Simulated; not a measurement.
Relaxed candidate structures of CdS:

A. P4₂/mmc (No. 131), tP4; a = b = 3.8426 Å, c = 7.0183 Å, α = β = γ = 90.00°; Cd 2c (0.000, 0.500, 0.000); S 2e (0.000, 0.000, 0.250)

B. R-3m, hexagonal axes (No. 166), hR4; a = b = 4.2571 Å, c = 20.1333 Å, α = β = 90.00°, γ = 120.00°; Cd 6c (0.000, 0.000, 0.296); S 6c (0.000, 0.000, 0.170)

C. P4/mmm (No. 123), tP4; a = b = 4.083 Å, c = 6.389 Å, α = β = γ = 90.00°; Cd 2h (0.500, 0.500, 0.207); S 2e (0.000, 0.500, 0.500)

D. P6₃mc (No. 186), hP4, wurtzite type; a = 4.164 Å, b = 4.164 Å, c = 6.766 Å, α = 90.00°, β = 90.00°, γ = 120.00°; Cd 2b (0.333, 0.667, 0.495); S 2b (0.333, 0.667, 0.118)

Problem. Rank these by energy per atom (lowest first), as r2SCAN (plane waves to 500 eV, PAW, scalar-relativistic) gives it.

Solution. D (reference), A (+0.34 eV/atom), C (+0.91 eV/atom), B (+1.17 eV/atom)

Problem. Which candidates are metallic at this level, and what gaps do the others have?

Solution. No gap: A, B, C. D: 1.63 eV (no spin-orbit coupling).

Probably no minimum, since a slightly shaken restart fell lower: P4₂/mmc, tP4 (by 0.26 eV/atom, to Fm-3m).  2 generated cells of layers, chains or molecules, poorly bound without dispersion, are left out. Each run could gain symmetry but not lose that of its start, so entries can be saddle points. From databases, or of a type measured for this composition: P6₃mc, hP4, wurtzite type; the others are generated cells (placed on structure types, drawn at random, substituted or restacked) that were not matched to a known phase here. Static energies at zero pressure. Each cell has its own k-point mesh; energy differences are given only to the digits this allows. No spin polarisation in the result.
